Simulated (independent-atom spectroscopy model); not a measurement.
Calculated by the mixture rule from the Elam, Ravel and Sieber tables (narrow beam). Densities come from database cells, mostly DFT-relaxed, and some compounds are hypothetical. Photon energy 80 keV.

Q: Order these materials by narrow-beam half-value layer (mm), smallest first.
A. NaEu₂Cl₆ (4.12 g/cm³)
B. Li₁₄P₂N₆O₃ (2.13 g/cm³)
C. LiMnSbO₄ (4.816 g/cm³)
D. Ba₂CdReO₆ (7.35 g/cm³)
E. MgAu (10.627 g/cm³)

A: D (0.216), E (0.332), A (0.528), C (0.834), B (19.2).
